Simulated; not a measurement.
This run works on a proposed trial structure, not on a known crystal.

Input and command of a plane-wave DFT calculation:

```yaml
crystal:
  lattice:
    - [3.9715803554, 0.0, 0.0]
    - [0.0, 4.4760181464, 0.0]
    - [0.0, 0.0, 11.1488513641]
  atoms:
    - { symbol: Sn, position: [0.0, 0.1405417981, 0.6118453863] }
    - { symbol: Sn, position: [0.0, 0.8594582019, 0.1118453863] }
    - { symbol: Ge, position: [0.5, 0.6251349308, 0.8757904231] }
    - { symbol: Ge, position: [0.5, 0.3748650692, 0.3757904231] }
    - { symbol: Se, position: [0.0, 0.2536028161, 0.8598365096] }
    - { symbol: Se, position: [0.5, 0.7236271163, 0.652527681] }
    - { symbol: Se, position: [0.5, 0.2763728837, 0.152527681] }
    - { symbol: Se, position: [0.0, 0.7463971839, 0.3598365096] }
basis:
  ecutwfc: 420
kpoints:
  mp_grid: { grid: [8, 6, 4] }
hamiltonian:
  xc: pbe
scf:
  occupations: { method: gaussian, width: 0.02 }
output:
  forces: true
  stress: true
  eigenvalues: true
  write_density: true
  write_potential: true
  elf: true
  volumetric_format: npy
relax:
  adjacent_minimum: "off"
  f_tol: 0.01
  max_steps: 30
  cell: { stress_tol: 0.1, fix: [volume] }
```

```bash
dft run input.yaml --threads 1 --pin off --max-ram 2560MiB --backend cpu --events-out ev --progress --plain --runs-dir out
```

Processor: Intel(R) Xeon(R) 6975P-C (Granite Rapids), 1 thread, on a host shared with other jobs.

How long does it run, and how much memory does it take?

About 5.9 min, peak memory 0.9 GiB. 
